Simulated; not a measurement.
Bi$_{2}$Te$_{2}$Se:
```xyz
5
Lattice="2.1634 1.2491 10.5922 -2.1634 1.2491 10.5922 0.0000 -2.4981 10.5922" Properties=species:S:1:pos:R:3 pbc="T T T"
Bi     0.0000     0.0000    19.3247
Bi     0.0000     0.0000    12.4518
Te     0.0000     0.0000     6.9827
Te     0.0000     0.0000    24.7939
Se     0.0000     0.0000     0.0000
```

Relaxed with r²SCAN. Special points in fractions of this cell's reciprocal vectors: Γ (0.000, 0.000, 0.000); T (0.500, 0.500, 0.500); H2 (0.824, 0.176, 0.500); H0 (0.500, -0.176, 0.176); L (0.500, 0.000, 0.000); S0 (0.338, -0.338, 0.000); S2 (0.662, 0.000, 0.338); F (0.500, 0.000, 0.500).

Task: List the band energies nearest the valence-band maximum at these points for the unnamed program at the r²SCAN level (PAW).

Result: In eV from the valence-band maximum; about four levels below and three above (degenerate sets whole), none deeper than 8.9 eV; points with the same levels are listed once.

```
k                          below           above
--  ----------------------------  --------------
Γ   -1.13 -1.13 -0.73 -0.73 0.00  0.73 1.52 1.52
T        -1.04 -0.84 -0.84 -0.48  1.03 1.67 1.67
H2       -2.39 -1.55 -0.81 -0.59  1.85 2.57 3.14
L        -2.31 -1.64 -0.94 -0.57  1.35 2.18 3.12
S0       -2.56 -1.53 -0.86 -0.59  1.86 2.79 2.89
F        -1.81 -1.39 -1.16 -0.98  1.89 1.96 2.60
```

Space group R-3m. The workflow started from a Materials Project entry (that database holds measured and hypothetical structures alike); the Crystallography Open Database copy checked does not list it. Whether it is the stable phase at ambient conditions was not checked. The r²SCAN relaxation kept the symmetry of its start; whether a distortion lowers the energy is not shown. A crystal of weakly bound layers computed without a dispersion correction: the cell and the soft elastic constants depend strongly on that. Scalar-relativistic: spin–orbit coupling is off unless named, which matters more the heavier the elements.

Potentials: the later of the program's two PAW sets.
